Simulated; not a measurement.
Relaxed IrO2 (rutile):

```
CELL_PARAMETERS angstrom
      4.52926     0.00000     0.00000
      0.00000     4.52926     0.00000
      0.00000     0.00000     3.17980
ATOMIC_POSITIONS crystal
  Ir 0.00000 0.00000 0.00000
  Ir 0.50000 0.50000 0.50000
  O  0.30843 0.30843 0.00000
  O  0.80843 0.19157 0.50000
  O  0.19157 0.80843 0.50000
  O  0.69157 0.69157 0.00000
```

In each cell atom 3 (O, nearest neighbour Ir at 1.976 Å; its periodic images, 3.2 Å or more away, move with it) moves by s·(0.000, 0.000, 1.000) (along Cartesian z), the rest being held.

Method: PBE (plane waves to 420 eV, PAW, scalar-relativistic). k mesh 8×8×12 (Γ-centred), Fermi-Dirac smearing 0.05 eV. The energy includes the smearing's −TS. With partly filled bands, energies and forces of such displacements shift with the k mesh and the smearing. IrO2 is run without spin polarisation and with no Hubbard U. IrO2 was relaxed with its symmetry unable to fall. Spin-orbit coupling is left out, though Ir is heavy. ΔE is measured from the undisplaced structure. The last digit holds for this mesh only.

```tsv
s (Å)	ΔE (meV/cell)
-0.400	1755.8
-0.320	1107.4
-0.240	withheld
-0.160	270.6
-0.080	67.3
0.000	0.0
0.080	67.3
0.160	270.6
0.240	withheld
0.320	1107.4
0.400	1755.8
```

### Question
Fit an even polynomial form (powers 2, 4, 6) to the given rows and predict ΔE at s = -0.240.

### Answer
Least squares on the 9 given rows: ΔE = (10480)·s² + (3547)·s⁴ + (-2977)·s⁶, in meV/cell with s in Å; root-mean-square residual 0.22 meV/cell. At -0.240 the fit gives 614.8 meV/cell; the calculation gives 614.8 meV/cell, the same to the digits shown. The quadratic term alone would give 603.6 meV/cell.

(For displaced atoms, the force is minus the slope of the energy, and its curvature is a force constant, which sets phonon frequencies.)
